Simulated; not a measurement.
# Data sheet: SnO2 (DFT)

SnO2:
```cif
data_O4Sn2
_chemical_formula_sum 'Sn2 O4'
_space_group_name_H-M_alt 'P 1'
_space_group_IT_number 1
_cell_length_a 3.59276
_cell_length_b 3.59276
_cell_length_c 5.53192
_cell_angle_alpha 90.000
_cell_angle_beta 90.000
_cell_angle_gamma 90.000
loop_
_space_group_symop_operation_xyz
  'x, y, z'
loop_
_atom_site_label
_atom_site_type_symbol
_atom_site_fract_x
_atom_site_fract_y
_atom_site_fract_z
_atom_site_occupancy
Sn1 Sn 0.00000 0.00000 0.00000 1
Sn2 Sn 0.50000 0.50000 0.50000 1
O1 O 0.00000 0.50000 0.17682 1
O2 O 0.00000 0.50000 0.67682 1
O3 O 0.50000 0.00000 0.32318 1
O4 O 0.50000 0.00000 0.82318 1
```

Space group P4_2/nmc (No. 137); conventional cell a = 3.593 Å, b = 3.593 Å, c = 5.532 Å, α = 90.00°, β = 90.00°, γ = 90.00°.

Method: the unnamed program at the PBE level (PAW). The cell and atoms are relaxed at this level. Other levels are named where they apply.

**Cell and energy**

| Property | Result |
|---|---|
| Volume per atom | 11.90 Å³ |
| Density | 7.01 g/cm³ |
| Formation energy from the elements (no fitted shifts) | -1.44 eV/atom |

**Electronic structure**

| Item | Value |
|---|---|
| Band gap | 0.79 eV (indirect) |
| Valence-band maximum | at M |
| Conduction-band minimum | at Γ |
| Smallest direct gap on the standard path | 0.83 eV |
| Electron effective mass | 0.13, 0.13, 0.16 mₑ (principal values) |

**Mechanics**

| Property | Value |
|---|---|
| Bulk modulus (Birch–Murnaghan fit) | 124 GPa |
| Pressure derivative B′ | 6.6 |

The cell is a constructed one: a structure type filled with these elements; neither database checked (COD, Materials Project) lists it. It is not the phase usual at ambient conditions (space group No. 136). The cell was relaxed with PBE under the symmetry of its start; its stability against distortions is not shown here. The references are the lowest solids computed at this level, not always the standard phases (solids in place of the gases). Spin–orbit coupling is left out wherever it is not named.

Potentials: the later of the program's two PAW sets.
